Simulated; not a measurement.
This run works on a generated trial structure, not on a known crystal.

Input and command of a plane-wave DFT calculation:

```yaml
crystal:
  lattice:
    - [1.7032745721, 0.9833860327, 6.2380958715]
    - [-1.7032745721, 0.9833860327, 6.2380958715]
    - [0.0, -1.9667720655, 6.2380958715]
  atoms:
    - { symbol: K, position: [0.5, 0.5, 0.5] }
    - { symbol: Lu, position: [0.0, 0.0, 0.0] }
    - { symbol: O, position: [0.7279512951, 0.7279512951, 0.7279512951] }
    - { symbol: O, position: [0.2720487049, 0.2720487049, 0.2720487049] }
basis:
  ecutwfc: 500
kpoints:
  mp_grid: { grid: [12, 12, 12] }
  band_path:
    path:
      - [[0.0, 0.0, 0.0], [0.5, 0.5, 0.5], [0.816766, 0.183234, 0.5]]
      - [[0.5, -0.183234, 0.183234], [0.5, 0.0, 0.0], [0.0, 0.0, 0.0], [0.341617, -0.341617, 0.0]]
      - [[0.658383, 0.0, 0.341617], [0.5, 0.0, 0.5], [0.0, 0.0, 0.0]]
    npoints: 14
hamiltonian:
  xc: r2scan
scf:
  occupations: { method: gaussian, width: 0.02 }
  n_extra_bands: 10
output:
  forces: true
  stress: true
  eigenvalues: true
  populations: true
  dos: { projected: true, de: 0.02, nscf_kmesh: { grid: [18, 18, 18] } }
  bader: true
  write_density: true
  write_potential: true
  elf: true
  volumetric_format: npy
```

```bash
dft run input.yaml --threads 1 --pin off --max-ram 2560MiB --backend cpu --events-out ev --progress --plain --runs-dir out
```

Processor: Arm Neoverse N1, 1 thread, on a host shared with other jobs.

Estimate time, memory and problem size.

About 5.1 min, peak memory 1.1 GiB. It solves 33 bands at 189 k points (after reduction by symmetry) with about 1571 plane waves, in 8 SCF iterations.
